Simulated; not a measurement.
Given:

MoPd:
```cif
data_Mo4Pd4
_chemical_formula_sum 'Pd4 Mo4'
_space_group_name_H-M_alt 'Fm-3m'
_space_group_IT_number 225
_space_group_name_Hall '-F 4 2 3'
_cell_length_a 5.18374
_cell_length_b 5.18374
_cell_length_c 5.18374
_cell_angle_alpha 90.000
_cell_angle_beta 90.000
_cell_angle_gamma 90.000
loop_
_atom_site_label
_atom_site_type_symbol
_atom_site_symmetry_multiplicity
_atom_site_Wyckoff_symbol
_atom_site_fract_x
_atom_site_fract_y
_atom_site_fract_z
_atom_site_occupancy
Pd1 Pd 4 a 0.00000 0.00000 0.00000 1
Mo1 Mo 4 b 0.50000 0.50000 0.50000 1
```
(The calculation used a cell of 2 atoms; values per cell refer to that cell.)

This is the r²SCAN-relaxed structure.

Q: All from plane-wave PAW r²SCAN, unless another level is named. Estimate the bulk modulus (Birch–Murnaghan fit).

A: 1840 kbar.

Q: Predict the elastic constants (relaxed ions, GPa).

A: C11 = 278, C12 = 137, C44 = -6.4.

The start of the workflow was typed in or built on a structure type; neither database checked (COD, Materials Project) lists it. Its standing as an ambient phase is unchecked. The r²SCAN relaxation kept the symmetry of its start. At this level the phase is mechanically unstable. No spin polarisation was allowed. The volume moved by 15 % from the start of the relaxation. Its formation energy is also positive at this level: this is a hypothetical rocksalt-type cell, not a metastable phase. As this level gives no gap, shear constants depend on the k-mesh and smearing (Fermi–Dirac, 0.1 eV here).

Potentials: the earlier of the program's two PAW sets. The files were generated under PBE; for other functionals the program regenerates the frozen cores, and for LDA and PBEsol the local potential too.
